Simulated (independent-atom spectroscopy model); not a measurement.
Calculated thin-foil intensities (RBEB ionisation, xraylib yields and rates) for an ideal detector. Only a fixed set of main lines is modelled (Kα, Kβ; from Sc Lℓ, Lη, Lα, Lβ1-4,6,15, Lγ1-3; from Gd Mα and Mβ, which are rough), and Siegbahn partners within 80 eV are merged at their weighted mean. Lines under 0.5 % are left out. Conditions: 200 keV beam, spectrum up to 20 keV.

Question: Which composition gives this spectrum?

| energy (keV) | relative intensity |
| --- | --- |
| 0.677 | 100.0 |
| 1.645 | 54.7 |
| 1.699 | 16.2 |
| 4.121 | 0.57 |
| 4.649 | 14.6 |
| 5.042 | 6.5 |
| 5.062 | 0.99 |
| 5.143 | 1.5 |
| 5.384 | 2.4 |
| 5.792 | 1.1 |
| 6.069 | 0.59 |
| 6.960 | 1.4 |
| 7.893 | 30.1 |
| 8.905 | 2.5 |
| 9.023 | 12.9 |
| 9.163 | 3.2 |
| 9.346 | 5.2 |
| 10.516 | 2.3 |
| 10.866 | 1.4 |

In this model the signal per atom, relative to the largest, is 0.332 for the peak at 0.677, 1.00 for the peak at 1.645, 0.534 for the peak at 4.649.

A. LaHf₂F₁₁
B. La₂Hf₂F₉
C. La₂Hf₂F₁₁
D. LaHfF₇

Answer: A. Assignments: 0.677 F Kα1,2, 1.645 Hf Mα1,2, 1.699 Hf Mβ, 4.121 La Lℓ, 4.649 La Lα1,2, 5.042 La Lβ1, 5.062 La Lβ4, 5.143 La Lβ3, 5.384 La Lβ2,15, 5.792 La Lγ1, 6.069 La Lγ2,3, 6.960 Hf Lℓ, 7.893 Hf Lα1,2, 8.905 Hf Lβ4, 9.023 Hf Lβ1, 9.163 Hf Lβ3, 9.346 Hf Lβ2,15, 10.516 Hf Lγ1, 10.866 Hf Lγ2,3. Intensity over signal per atom gives F 100.0/0.332 ≈ 300, Hf 54.7/1.00 ≈ 55, La 14.6/0.534 ≈ 27, in the ratio 11 : 2 : 1.
